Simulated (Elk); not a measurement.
An Elk run on NaPt with settings drawn from a wide range, so not all are converged; totals and levels move with the basis, and no second program has checked them. All numbers below come from DFT, Wu-Cohen GGA, all-electron APW+lo, Dirac cores, scalar-relativistic bands with second-variational spin-orbit coupling in Elk 11.2.3 with local patches. Elk's input is in atomic units.

Command: `OMP_NUM_THREADS=1 elk` The run took 0.02 s on 1 thread of Arm Neoverse V1 (shared host), peak memory 0.03 GiB.

```
tasks
  0
  110
  115
  10
  21

xctype
  26

rgkmax
  8

gmaxvr
  14

lmaxapw
  8

lmaxo
  5

lmaxi
  2

nrmtscf
  1

nempty
  4

epspot
  1e-06

epsengy
  0.0001

maxscl
  100

swidth
  0.001

stype
  0

lradstp
  4

mixtype
  3

hmaxvr
  6

tforce
  .true.

spinorb
  .true.

sppath
  './'

avec
  5.45844778338 0.00000000000 0.00000000000
  -2.72922389168 4.72715444564 0.00000000000
  0.00000000000 0.00000000000 9.36204200150

atoms
  2
  'Na.in'
  1
  0.666666666667 0.333333333333 0.500000000000   0.000 0.000 0.000
  'Pt.in'
  1
  0.333333333333 0.666666666667 0.000000000000   0.000 0.000 0.000

ngridk
  7 7 4

wplot
  120 100 1
  -0.55 0.3

plot1d
  9 30
  0.0000000000 0.0000000000 0.0000000000
  0.5000000000 0.0000000000 0.0000000000
  0.3333333333 0.3333333333 0.0000000000
  0.0000000000 0.0000000000 0.0000000000
  0.0000000000 0.0000000000 0.5000000000
  0.5000000000 0.0000000000 0.5000000000
  0.3333333333 0.3333333333 0.5000000000
  0.0000000000 0.0000000000 0.5000000000
  0.5000000000 0.0000000000 0.5000000000
```

Muffin-tin radii in the species files: Na 1.85, Pt 2.36 bohr.

Structure from Materials Project entry mp-1186175 (possibly hypothetical), not relaxed further. The listed cell was then made from it by scaling, straining or moving an atom.

What does the run give?

It refused before any iteration.
```
Error(init0): requested spin-polarised run with spin-unpolarised
 exchange-correlation functional
```
